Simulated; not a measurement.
With PBEsol in a plane-wave PAW code, Li in the fcc (Cu type) structure (Fm-3m) relaxes to a = 4.322 Å. Li has 12 nearest neighbours from 3.06 Å (cuboctahedral).

Electronic character: metallic (no gap).

The first step of the workflow began from a Materials Project structure, measured or hypothetical; the Crystallography Open Database files this formula in space group No. 225, but the cells were not matched. It is not the phase usual at ambient conditions (space group No. 229). The cell was relaxed with PBEsol under the symmetry of its start; whether a distortion lowers the energy is not shown.

Potentials: the earlier of the program's two PAW sets. The files were generated under PBE; for other functionals the program regenerates the frozen cores, and for LDA and PBEsol the local potential too.
